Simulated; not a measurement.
CdS (wurtzite), relaxed with r²SCAN (plane waves, PAW): a = 4.1647 Å, b = 4.1647 Å, c = 6.7681 Å, α = 90.00°, β = 90.00°, γ = 120.00°.

| Quantity | Result |
|---|---|
| gap (eV) | 1.63 |
| B₀ by P(V) fit (GPa) | 60.3 |

Task: The same phase is relaxed and computed with HSE06 in the same code. What are the cell and these values now?

Result: a = 4.1702 Å, b = 4.1702 Å, c = 6.7757 Å, α = 90.00°, β = 90.00°, γ = 120.00°.

- gap (eV) = 2.18
- B₀ by P(V) fit (GPa) = 59.3

All cells were relaxed under the symmetry of their starts (and spin orders); stability against distortions was not tested throughout. Spin–orbit coupling is left out wherever it is not named.

Potentials: the earlier of the program's two PAW sets. The files were generated under PBE; for other functionals the program regenerates the frozen cores, and for LDA and PBEsol the local potential too.

The program is a plane-wave DFT code.
